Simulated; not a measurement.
Data:

BeS:
```cif
data_Be2S2
_chemical_formula_sum 'Be2 S2'
_space_group_name_H-M_alt 'P 1'
_space_group_IT_number 1
_cell_length_a 3.27126
_cell_length_b 3.27126
_cell_length_c 5.20688
_cell_angle_alpha 90.000
_cell_angle_beta 90.000
_cell_angle_gamma 120.000
loop_
_space_group_symop_operation_xyz
  'x, y, z'
loop_
_atom_site_label
_atom_site_type_symbol
_atom_site_fract_x
_atom_site_fract_y
_atom_site_fract_z
_atom_site_occupancy
Be1 Be 0.00000 0.00000 0.00000 1
Be2 Be 0.00000 0.00000 0.50000 1
S1 S 0.33333 0.66667 0.25000 1
S2 S 0.66667 0.33333 0.75000 1
```

This is the PBEsol-relaxed structure.

Problem. All from the unnamed program at the PBEsol level (PAW), unless another level is named. Estimate the electronic dielectric constant ε∞ (DFPT).

Solution. 9.00 (xx = yy), 9.93 (zz).

Problem. What about the Born charges (a third of the trace)?

Solution. Be +2.70, S -2.70 e.

Space group P6_3/mmc (NiAs type). The cell is a constructed one: a structure type filled with these elements; neither database checked (COD, Materials Project) lists it. COD files the formula under space group No. 216, so this cell is another polymorph or a model. Whether it is the stable phase at ambient conditions was not checked. The cell was relaxed with PBEsol under the symmetry of its start; whether a distortion lowers the energy is not shown.

Potentials: the later of the program's two PAW sets.
